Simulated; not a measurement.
AlN:
```yaml
crystal:
  lattice:
    - [0.00000, 2.02266, 2.02266]
    - [2.02266, 0.00000, 2.02266]
    - [2.02266, 2.02266, 0.00000]
  atoms:
    - { symbol: Al, position: [0.00000, 0.00000, 0.00000] }
    - { symbol: N, position: [0.50000, 0.50000, 0.50000] }
```

This is the PBEsol-relaxed structure.

Question: All from PBEsol in a plane-wave PAW code, unless another level is named. Estimate the hole effective mass, band 2 of 3 at the edge.

Answer: 0.91 along [100], 0.91 along [110], 2.1 along [111] (mₑ).

Question: Predict the band gap.

Answer: 4.55 eV (indirect).

Question: Give the valence-band maximum.

Answer: at Γ.

Space group Fm-3m (rock salt). This is a known high-pressure phase of the composition, computed here at zero pressure and temperature. The PBEsol relaxation kept the symmetry of its start; phonons on a q-mesh show no instability. The volume moved by -16 % from the start of the relaxation.

Potentials: the later of the program's two PAW sets.
